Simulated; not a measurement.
MgSe (rock salt, space group No. 225), a = 5.472 Å, b = 5.472 Å, c = 5.472 Å, α = 90.00°, β = 90.00°, γ = 90.00°; the cell used has 2 atoms.

This is the r²SCAN-relaxed structure.

Q: All from DFT-r²SCAN with PAW potentials, unless another level is named. Give the Bader charges.

A: Se -1.69, Mg +1.69 e.

Space group Fm-3m (rock salt). The cell was relaxed with r²SCAN under the symmetry of its start.

Potentials: the later of the program's two PAW sets.
